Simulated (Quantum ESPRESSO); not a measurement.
```yaml
crystal:
  lattice:
    - [2.58459, -4.47419, 0.00000]
    - [2.58459, 4.47419, 0.00000]
    - [-1.63800, 0.00000, 4.80206]
  atoms:
    - { symbol: Te, position: [0.16645, 0.83355, 0.00000] }
    - { symbol: Te, position: [0.83355, 0.16645, 0.00000] }
    - { symbol: O, position: [0.05031, 0.42909, 0.77584] }
    - { symbol: O, position: [0.94969, 0.57091, 0.22416] }
    - { symbol: O, position: [0.57091, 0.94969, 0.22416] }
    - { symbol: O, position: [0.42909, 0.05031, 0.77584] }
    - { symbol: O, position: [0.19126, 0.19126, 0.22564] }
    - { symbol: O, position: [0.80874, 0.80874, 0.77436] }
```
The geometry is a computed Materials Project entry, not a measured one. It is TeO3 in C2/m; whether this form has been observed was not checked. Stability against distortions was not tested. Forces on the atoms reach 1.75 eV/Å at this level.

A lattice sum over point charges, one formal value an element (Te +6, O -2), with no Sternheimer factor, costs far less than a self-consistent run. Taken along the main axis of each site's self-consistent tensor, it gives:

```json
[
 {"site": "Te (atoms 1, 2)", "V along that axis, point charges (a.u.)": "-0.064"}
]
```

**Question.** How do the values of the PAW reconstruction of the field gradient on a scalar-relativistic PBE ground state (a modified build of Quantum ESPRESSO, JTH datasets) compare?

**Answer.** 
```json
[
 {"site": "Te", "Vzz, PAW (a.u.)": "0.463", "PAW over point charges": "-7.2"}
]
```
Along that axis the sign differs on Te.  Cores are frozen. Against all-electron runs on small test molecules, this scheme's |Vzz| missed by −2 to +6 % on O. Te had no test against all-electron runs. Spin–orbit coupling is left out, a limit on Te. Where η passes 0.9 the sign of Vzz means little.
